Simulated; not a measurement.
Input, command and steps of a relaxation.

```yaml
crystal:
  lattice:
    - [0.0, 2.9519696762, -2.9519696762]
    - [5.9039393523, 0.0, 0.0]
    - [-2.9519696762, -5.9039393523, -2.9519696762]
  atoms:
    - { symbol: As, position: [0.0, 0.0, 0.0] }
    - { symbol: As, position: [0.3333333333, 0.3333333333, 0.6666666667] }
    - { symbol: As, position: [0.6666666667, 0.6666666667, 0.3333333333] }
    - { symbol: Te, position: [0.0, 0.5, 0.0] }
    - { symbol: Te, position: [0.3333333333, 0.8333333333, 0.6666666667] }
    - { symbol: Te, position: [0.6666666667, 0.1666666667, 0.3333333333] }
basis:
  ecutwfc: 500
kpoints:
  mp_grid: { grid: [8, 8, 8] }
hamiltonian:
  xc: r2scan
scf:
  occupations: { method: gaussian, width: 0.1 }
output:
  forces: true
  stress: true
  eigenvalues: true
relax:
  adjacent_minimum: "off"
  f_tol: 0.015
  max_steps: 60
  cell: { stress_tol: 0.15 }
```

```bash
dft run input.yaml --threads 1 --pin off --max-ram 2560MiB --backend cpu --events-out ev --progress --plain --runs-dir out
```

Theory: DFT r2SCAN, scalar-relativistic, plane waves, PAW.

Of 4 frames 3 are shown, positions in Å and forces in eV/Å; the SCF threshold varies from step to step. Steps run on the plane waves of an earlier cell, with a Pulay correction in the pressure. The basis is chosen afresh for the last frame, the zero of the energies, and at times for earlier ones too; energy and pressure step there, also at an unchanged geometry.

```xyz
6
Lattice="0.0000 2.9520 -2.9520 5.9039 0.0000 0.0000 -2.9520 -5.9039 -2.9520" Properties=species:S:1:pos:R:3:forces:R:3 pbc="T T T" step=1 free_energy_over_end_meV_per_atom=0.13 pressure_GPa=-0.06
As    0.0000    0.0000    0.0000    0.0000    0.0000    0.0000
As    0.0000   -2.9520   -2.9520    0.0000    0.0000    0.0000
As    2.9520    0.0000   -2.9520    0.0000    0.0000    0.0000
Te    2.9520    0.0000    0.0000    0.0000    0.0000    0.0000
Te    2.9520   -2.9520   -2.9520    0.0000    0.0000    0.0000
Te    0.0000    0.0000   -2.9520    0.0000    0.0000    0.0000
6
Lattice="0.0000 2.9558 -2.9558 5.8756 0.0000 0.0000 -2.9378 -5.9128 -2.9570" Properties=species:S:1:pos:R:3:forces:R:3 pbc="T T T" step=2 free_energy_over_end_meV_per_atom=0.06 pressure_GPa=0.07
As    0.0000    0.0000    0.0000    0.0000    0.0000    0.0000
As    0.0000   -2.9566   -2.9566    0.0000    0.0000    0.0000
As    2.9378   -0.0004   -2.9562    0.0000    0.0000    0.0000
Te    2.9378    0.0000    0.0000    0.0000    0.0000    0.0000
Te    2.9378   -2.9566   -2.9566    0.0000    0.0000    0.0000
Te    0.0000   -0.0004   -2.9562    0.0000    0.0000    0.0000
6
Lattice="0.0000 2.9528 -2.9528 5.8870 0.0000 0.0000 -2.9435 -5.9118 -2.9590" Properties=species:S:1:pos:R:3:forces:R:3 pbc="T T T" step=4 free_energy_over_end_meV_per_atom=0.00 pressure_GPa=-0.01
As    0.0000    0.0000    0.0000    0.0000    0.0000    0.0000
As    0.0000   -2.9569   -2.9569    0.0000    0.0000    0.0000
As    2.9435   -0.0021   -2.9549    0.0000    0.0000    0.0000
Te    2.9435    0.0000    0.0000    0.0000    0.0000    0.0000
Te    2.9435   -2.9569   -2.9569    0.0000    0.0000    0.0000
Te    0.0000   -0.0021   -2.9549    0.0000    0.0000    0.0000
```

Time: 80 s on 1 thread of AMD EPYC 9R45 96-Core Processor (Zen 5), with other jobs on the host, peak memory 1.2 GiB.